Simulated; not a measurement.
The end point of a relaxation of Be. These are PBE (plane waves to 420 eV, PAW, scalar-relativistic) values and carry that method's errors.

```cif
data_Be2
_chemical_formula_sum 'Be2'
_space_group_name_H-M_alt 'P 1'
_space_group_IT_number 1
_cell_length_a 2.26450
_cell_length_b 2.26450
_cell_length_c 3.56091
_cell_angle_alpha 90.000
_cell_angle_beta 90.000
_cell_angle_gamma 120.000
loop_
_space_group_symop_operation_xyz
  'x, y, z'
loop_
_atom_site_label
_atom_site_type_symbol
_atom_site_fract_x
_atom_site_fract_y
_atom_site_fract_z
_atom_site_occupancy
Be1 Be 0.66667 0.33333 0.25000 1
Be2 Be 0.33333 0.66667 0.75000 1
```

Question: Find the space group and the Wyckoff positions (tolerance 0.01 Å).

Answer: Space group P6₃/mmc (No. 194); a = 2.2645 Å, b = 2.2645 Å, c = 3.5609 Å, α = 90.00°, β = 90.00°, γ = 120.00°

```
atom  site  symmetry       x       y       z
----  ----  --------  ------  ------  ------
Be      2d      -6m2  0.6667  0.3333  0.2500
```

This is the hcp (Mg type).

Question: Give the shortest distances between elements (the closest pairs, up to four, under 3.6 Å).

Answer: Be–Be 2.21 Å.

```json
{
 "volume_per_atom": "7.91 Å³",
 "band_gap": "no gap (metallic)",
 "Density of states at the Fermi level": "about 0.038 states/eV/atom (0.05 eV Fermi–Dirac broadening, 23×23×13 k-mesh)"
}
```

No spin polarisation in the result.

The run could not lose the symmetry of its start.

It was reached from a disturbed copy of a P6/mmm (No. 191) cell (AFLOW prototype A_hP1_191_a (A_f, as in Sn)), against which it lies -0.51 eV/atom.
